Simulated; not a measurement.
FeS2:
Space group Pnnm (No. 58); a = 4.431 Å, b = 5.401 Å, c = 3.379 Å, α = 90.00°, β = 90.00°, γ = 90.00°

| atom | site | symmetry | x | y | z |
|---|---|---|---|---|---|
| Fe | 2a | ..2/m | 0.0000 | 0.0000 | 0.0000 |
| S | 4g | ..m | 0.2010 | 0.3778 | 0.0000 |

Relaxed at zero pressure with plane-wave PAW r²SCAN.

Problem. The volume is raised by 3 % and shape and atoms relax at that volume. What pressure results, and how do the axes share the change?

Solution. -4.3 GPa; a 1.0 %, b 0.9 %, c 1.0 %; the energy rises by 6 meV/atom.

Problem. Give the new structure.

Solution. 
Space group Pnnm (No. 58); a = 4.4757 Å, b = 5.4504 Å, c = 3.4142 Å, α = 90.00°, β = 90.00°, γ = 90.00°

```tsv
atom	site	symmetry	x	y	z
Fe	2a	..2/m	0.0000	0.0000	0.0000
S	4g	..m	0.2011	0.3781	0.0000
```

The phase is kept; no other phase was compared at this pressure.

Symmetry was held in the r²SCAN relaxation; of distortions, only those at the zone centre were tested. The workflow began spin-polarised and lost its moments.

Potentials: the later of the program's two PAW sets.
